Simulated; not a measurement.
Starting cell, Mg2Sn (antifluorite type, space group Fm-3m):

```
Mg2Sn
1.0
    0.00000     3.37302     3.37302
    3.37302     0.00000     3.37302
    3.37302     3.37302     0.00000
Sn Mg
1 2
Cartesian
  0.00000   0.00000   0.00000
  1.68651   1.68651   1.68651
  5.05953   5.05953   5.05953
```

Two-dimensional scan of atom 1 (Sn, nearest neighbour Mg at 2.921 Å; its periodic images, 4.8 Å or more away, move with it): u runs along (1.000, 0.000, 0.000), v along (0.000, 1.000, 0.000) (Cartesian). Cell and other atoms are fixed.

All values below come from PBEsol (plane waves to 420 eV, PAW, scalar-relativistic). k mesh 10×10×10 (Γ-centred), Fermi-Dirac smearing 0.05 eV. Energies are smeared free energies. Points where atoms come too close for the PAW data are left out (x in tables, blank in figures). With partly filled bands, energies and forces of such displacements shift with the k mesh and the smearing. At this level the bands of Mg2Sn touch or barely overlap; measurements give the solid a gap. Mg2Sn was relaxed with its symmetry unable to fall. The last digit holds for this mesh only.

Changes of ΔE (meV/cell) from the point u = 0.000 Å, v = 0.000 Å when one coordinate moves alone (two changes are said to add if the coupling is within 5 % of the smaller one, nearly so within 20 %):

```tsv
point	change
u = 0.000 Å, v = -0.960 Å	1773.5
u = 0.000 Å, v = -0.640 Å	879.1
u = 0.000 Å, v = -0.320 Å	231.9
u = -0.960 Å, v = 0.000 Å	1773.5
u = -0.640 Å, v = 0.000 Å	879.1
u = -0.320 Å, v = 0.000 Å	231.9
u = 0.320 Å, v = 0.000 Å	231.9
u = 0.640 Å, v = 0.000 Å	879.1
u = 0.960 Å, v = 0.000 Å	1773.5
u = 0.000 Å, v = 0.320 Å	231.9
u = 0.000 Å, v = 0.640 Å	879.1
u = 0.000 Å, v = 0.960 Å	1773.5
```

### Question
What is the change at u = -0.960 Å, v = -0.640 Å, where both move, and how far is it from the sum?

### Answer
The sum of the single changes is 1773.5 + (879.1) = 2652.6; the calculation gives 4466.5, so the coupling contributes 1813.9 (over 20 % of the smaller single change, not additive).

### Question
What is the change at u = 0.640 Å, v = 0.320 Å, where both move, and how far is it from the sum?

### Answer
The sum of the single changes is 879.1 + (231.9) = 1111.0; the calculation gives 1338.4, so the coupling contributes 227.4 (over 20 % of the smaller single change, not additive).

### Question
Do the two effects add at u = 0.320 Å, v = -0.320 Å? Give the computed change.

### Answer
The sum of the single changes is 231.9 + (231.9) = 463.8; the calculation gives 523.1, so the coupling contributes 59.3 (over 20 % of the smaller single change, not additive).

(A displaced cell: forces are minus the slopes of the energy, force constants its curvatures, and phonons follow from these.)
